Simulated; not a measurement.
ZrO$_{2}$ in space group P2_1/c (No. 14; Zr on 4e, O on 4e, O on 4e) is relaxed with PBEsol in a plane-wave PAW code. What lattice parameters of the conventional cell result?

a = 5.128 Å, b = 5.212 Å, c = 5.296 Å, β = 99.6°.

Give the free coordinates with the occupied sites.

In one choice of origin and axes:

```
atom  site  symmetry       x       y       z
----  ----  --------  ------  ------  ------
Zr      4e         1  0.2772  0.0433  0.2095
O       4e         1  0.0700  0.3366  0.3413
O       4e         1  0.5514  0.2577  0.0205
```

Is it a metal or does it have a gap at this level?

A gap of 3.60 eV, indirect.

The cell was relaxed with PBEsol under the symmetry of its start. The run is not spin-polarised. Spin–orbit coupling is left out wherever it is not named.

Potentials: the earlier of the program's two PAW sets. The files were generated under PBE; for other functionals the program regenerates the frozen cores, and for LDA and PBEsol the local potential too.
